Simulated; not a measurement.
Ge$_{2}$Sb$_{2}$Te$_{5}$:
Space group P-3m1 (No. 164); a = 4.2475 Å, b = 4.2475 Å, c = 17.3456 Å, α = 90.00°, β = 90.00°, γ = 120.00°

```tsv
atom	site	symmetry	x	y	z
Te	1a	-3m.	0.0000	0.0000	0.0000
Ge	2d	3m.	0.6667	0.3333	0.0987
Te	2d	3m.	0.3333	0.6667	0.1949
Sb	2c	3m.	0.0000	0.0000	0.3115
Te	2d	3m.	0.6667	0.3333	0.4097
```

Relaxed at zero pressure with DFT-r²SCAN+D4 with PAW potentials.

Q: The volume is raised by 6 % and shape and atoms relax at that volume. What pressure results, and how do the axes share the change?

A: -1.1 GPa; a 0.7 %, b 0.7 %, c 4.5 %; the energy rises by 8 meV/atom.

Q: The gap sampled on the k-mesh is 0.40 eV before. And after?

A: 0.76 eV.

Q: Give the new structure.

A: 
Space group P-3m1 (No. 164); a = 4.278 Å, b = 4.278 Å, c = 18.122 Å, α = 90.00°, β = 90.00°, γ = 120.00°

| atom | site | symmetry | x | y | z |
|---|---|---|---|---|---|
| Te | 1a | -3m. | 0.0000 | 0.0000 | 0.0000 |
| Ge | 2d | 3m. | 0.6667 | 0.3333 | 0.0954 |
| Te | 2d | 3m. | 0.3333 | 0.6667 | 0.1883 |
| Sb | 2c | 3m. | 0.0000 | 0.0000 | 0.3006 |
| Te | 2d | 3m. | 0.6667 | 0.3333 | 0.3941 |

The phase is kept; no other phase was compared at this pressure.

The cell was relaxed with r²SCAN+D4 under the symmetry of its start. Spin–orbit coupling is left out wherever it is not named.

Potentials: the later of the program's two PAW sets.
